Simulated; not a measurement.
# NbRh: what symmetry allows forces and stress to be

```
Nb Rh
1.0
     2.97179    0.05684    0.00000
     0.05684    2.97179    0.00000
     0.00000    0.00000    3.99831
Nb Rh
1 1
Direct
  0.06220 0.06220 0.00000
  0.43780 0.43780 0.50000
```

Theory: DFT PBE, scalar-relativistic, plane waves, PAW.

Plane waves to 420 eV, a k mesh through Γ of 12×12×10 on the computed 2-atom cell and Gaussian smearing (0.10 eV); no spin polarisation.

This distorted cell has space group Amm2, with 4 operations.

Without a calculation: in which directions can each atom feel a force?

A force must be left unchanged by every operation that keeps its atom in place, so it lies in the space that those operations leave fixed. Atoms that the group maps onto each other feel forces of one size.
| atom | site symmetry | operations at the site | equivalent to atom | allowed force (Cartesian) |
| --- | --- | --- | --- | --- |
| Nb1 | mm2 | 4 | 1 | along (0.71, 0.71, 0.00) |
| Rh2 | mm2 | 4 | 2 | along (0.71, 0.71, 0.00) |

That leaves 2 independent force components of 6, tied by 1 condition that the forces sum to zero, so 1 remains. A relaxation in this cell that keeps the symmetry moves the atoms in these directions alone.

And the stress tensor?

It must be invariant under the point group, which leaves 3 independent components: yz, xz vanish; xx = yy.

Do the computed values obey this?

Yes. Forces (eV/Å):
```
Nb1 -0.839 -0.839  0.000
Rh2  0.839  0.839  0.000
```

Stress (GPa, compression positive, xx yy zz yz xz xy): -10.44 -10.44 -8.40 0.00 0.00 -0.08. The program imposes the same operations on density, forces and stress, so this confirms the analysis and is no independent test of the calculation.

The PBE single point behind this (2 atoms in its input) took 9.6 s of wall time on one thread (processor not recorded). The command was `dft run input.yaml --threads 1 --pin off --max-ram 1331MiB --backend cpu --events-out ev --progress --plain --runs-dir out`. The program was a development build.
